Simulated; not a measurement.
PtS:
```yaml
crystal:
  lattice:
    - [3.49561, 0.00000, 0.00000]
    - [0.00000, 3.49561, 0.00000]
    - [0.00000, 0.00000, 6.11118]
  atoms:
    - { symbol: Pt, position: [0.50000, 0.00000, 0.50000] }
    - { symbol: Pt, position: [0.00000, 0.50000, 0.00000] }
    - { symbol: S, position: [0.00000, 0.00000, 0.75000] }
    - { symbol: S, position: [0.00000, 0.00000, 0.25000] }
```

Relaxed with r²SCAN. Special points in fractions of this cell's reciprocal vectors: Γ (0.000, 0.000, 0.000); X (0.000, 0.500, 0.000); M (0.500, 0.500, 0.000); Z (0.000, 0.000, 0.500); R (0.000, 0.500, 0.500); A (0.500, 0.500, 0.500).

Q: List the band energies nearest the valence-band maximum at these points for plane-wave PAW r²SCAN.

A: In eV from the valence-band maximum; about four levels below and three above (degenerate sets whole), none deeper than 8.9 eV; points with the same levels are listed once.

| k | below | above |
|---|---|---|
| Γ | -2.15 -1.88 -1.83 -1.41 | 3.77 3.77 4.22 |
| X | -2.12 -0.90 -0.43 -0.28 | 1.71 2.96 3.14 |
| M | -2.36 -2.36 -1.90 0.00 0.00 | 0.79 1.70 4.65 |
| Z | -1.99 -1.99 -0.27 -0.27 | 1.79 1.79 6.24 6.24 |
| R | -2.03 -1.89 -1.81 -0.51 | 2.46 3.81 4.24 |
| A | -1.06 -1.06 -0.21 -0.21 | 2.06 2.06 3.76 3.76 |

Space group P4_2/mmc. The workflow started from a Materials Project entry (that database holds measured and hypothetical structures alike); the Crystallography Open Database files this formula in space group No. 131, but the cells were not matched. Its standing as an ambient phase is unchecked. The r²SCAN relaxation kept the symmetry of its start; its stability against distortions is not shown here. The run is not spin-polarised. Scalar-relativistic: spin–orbit coupling is off unless named, which matters more the heavier the elements.

Potentials: the later of the program's two PAW sets.
